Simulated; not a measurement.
Here is the system:

AgW:
```cif
data_Ag2W2
_chemical_formula_sum 'W2 Ag2'
_space_group_name_H-M_alt 'P 1'
_space_group_IT_number 1
_cell_length_a 4.58749
_cell_length_b 2.70188
_cell_length_c 5.15071
_cell_angle_alpha 90.000
_cell_angle_beta 90.000
_cell_angle_gamma 90.000
loop_
_space_group_symop_operation_xyz
  'x, y, z'
loop_
_atom_site_label
_atom_site_type_symbol
_atom_site_fract_x
_atom_site_fract_y
_atom_site_fract_z
_atom_site_occupancy
W1 W 0.25000 0.00000 0.86596 1
W2 W 0.75000 0.00000 0.13404 1
Ag1 Ag 0.25000 0.50000 0.36149 1
Ag2 Ag 0.75000 0.50000 0.63851 1
```

This is the PBEsol-relaxed structure.

Question: All from plane-wave PAW PBEsol, unless another level is named. Estimate the highest zone-centre frequency.

Answer: 211 cm⁻¹.

Question: Predict the bulk modulus (Birch–Murnaghan fit).

Answer: 206 GPa.

Space group Pmma. The start of the workflow was typed in or built on a structure type; neither database checked (COD, Materials Project) lists it. Whether it is the stable phase at ambient conditions was not checked. The PBEsol relaxation kept the symmetry of its start. At this level the phase is dynamically unstable (imaginary phonons). No spin polarisation was allowed. Its formation energy is positive at this level, so the cell may be metastable or incomplete. As this level gives no gap, phonon frequencies hold no LO–TO term and depend on the k-mesh and smearing (Fermi–Dirac, 0.1 eV here). Scalar-relativistic: spin–orbit coupling is off unless named, which matters more the heavier the elements.

Potentials: the earlier of the program's two PAW sets. The files were generated under PBE; for other functionals the program regenerates the frozen cores, and for LDA and PBEsol the local potential too.
